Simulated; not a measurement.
# Is this Al₂N structure a true minimum?

It was reached by relaxing an invented guess, and it needn't be the stable form of this composition.

Level of theory: DFT PBE, scalar-relativistic, plane waves, PAW. Settings: cutoff 420 eV, Γ-centred mesh 12×12×2 on the computed 12-atom cell, Gaussian smearing of 0.10 eV; no spin polarisation.

The cell below (12 atoms, space group P3m1 (No. 156)) is relaxed within its symmetry.

```yaml
crystal:
  lattice:
    - [3.07404, 0.00000, 0.00000]
    - [-1.53702, 2.66220, 0.00000]
    - [0.00000, 0.00000, 19.28288]
  atoms:
    - { symbol: Al, position: [0.66667, 0.33333, 0.52384] }
    - { symbol: Al, position: [0.00000, 0.00000, 0.12725] }
    - { symbol: Al, position: [0.00000, 0.00000, 0.39031] }
    - { symbol: Al, position: [0.66667, 0.33333, 0.25878] }
    - { symbol: Al, position: [0.66667, 0.33333, 0.99520] }
    - { symbol: Al, position: [0.33333, 0.66667, 0.65080] }
    - { symbol: Al, position: [0.00000, 0.00000, 0.76504] }
    - { symbol: Al, position: [0.33333, 0.66667, 0.88374] }
    - { symbol: N, position: [0.00000, 0.00000, 0.48906] }
    - { symbol: N, position: [0.66667, 0.33333, 0.09500] }
    - { symbol: N, position: [0.66667, 0.33333, 0.35744] }
    - { symbol: N, position: [0.00000, 0.00000, 0.22594] }
```

For the test it was strained at random (σ = 1.5 % a component), the atoms were moved at random (σ = 0.10 Å), and all was relaxed again on a coarse 12×12×1 mesh (in the run’s order of axes) with 0.20 eV smearing, with no symmetry imposed.

Problem. Does it come back?

Solution. It returns, within 1 meV/atom of the unmoved cell on that mesh and with the same symmetry when read at 0.1 Å (Cm at 0.01 Å, so small strains and shifts remain). No instability shows in this cell; modes of other wave vectors, which need another repeat, aren't tested.

Wall times with 12 atoms in the input, where recorded: PBE single point, 9 s; PBE cell relaxation (2 runs), 2.6 to 4.5 min each. They ran on one thread of Intel Xeon at 2.7 GHz. Launch command: `dft run input.yaml --threads 1 --pin off --max-ram 2560MiB --backend cpu --events-out ev --progress --plain --runs-dir out`. The times give a sense of scale, and aren't a controlled comparison. The hosts were shared, so the times are rough. The program was a development build.
